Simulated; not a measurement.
AlN:
```
AlN
1.0
    2.59339     0.00000     0.00000
    0.00000     2.59339     0.00000
    0.00000     0.00000     2.59339
Al N
1 1
Direct
  0.00000   0.00000   0.00000
  0.50000   0.50000   0.50000
```

Relaxed with PBEsol. Special points in fractions of this cell's reciprocal vectors: Γ (0.000, 0.000, 0.000); X (0.000, 0.500, 0.000); M (0.500, 0.500, 0.000); R (0.500, 0.500, 0.500).

Q: List the band energies nearest the Fermi level at these points for plane-wave PAW PBEsol.

A: In eV from the Fermi level; about four levels below and three above (degenerate sets whole), none deeper than 8.9 eV; … stands for higher levels left out; points with the same levels are listed once.

```csv
k,below,above
Γ,-1.55 -1.55 -1.55,1.06 …
X,-0.50 -0.50,4.75 7.57 …
M,-7.37 -7.37 -1.49,0.56 …
R,-5.03 -5.03 -5.03,…
```

Space group Pm-3m (CsCl type). A made-up cell: these elements were put on the sites of a structure type; neither database checked (COD, Materials Project) lists it. It is not the phase usual at ambient conditions (wurtzite, space group No. 186). The PBEsol relaxation kept the symmetry of its start. At this level the phase is dynamically unstable (imaginary phonons).

Potentials: the earlier of the program's two PAW sets. The files were generated under PBE; for other functionals the program regenerates the frozen cores, and for LDA and PBEsol the local potential too.
